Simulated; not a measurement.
Monolayer CSi2 (buckled pentagonal (penta-graphene)-type, P-42_1m in the vacuum cell, 6 atoms) under equal strain ε along x and y, atoms relaxed, PBE in a plane-wave PAW code. Strained cells keep the 6 atoms and the symmetry, so the buckling height can relax but rippling over larger cells and symmetry-breaking distortions are not allowed; words on stability below refer to the unstrained layer.

```tsv
ε (%)	tension xx (N/m)
-4	-3.78
-2	-1.77
0	0.01
2	1.53
4	?
```

Fit the shown tensions and predict the withheld one.

A parabola gives σ = 0.01 + 82.4ε + (-306)ε² N/m, whose slope estimates C11 + C12. At ε = 0.04 that is 2.82 N/m. The run itself gave 2.69 N/m.

The layer was typed in or built on a layer type; whether it exists free-standing was not checked. Symmetry was held in the PBE relaxation; whether a distortion lowers the energy is not shown.

Potentials: the later of the program's two PAW sets.
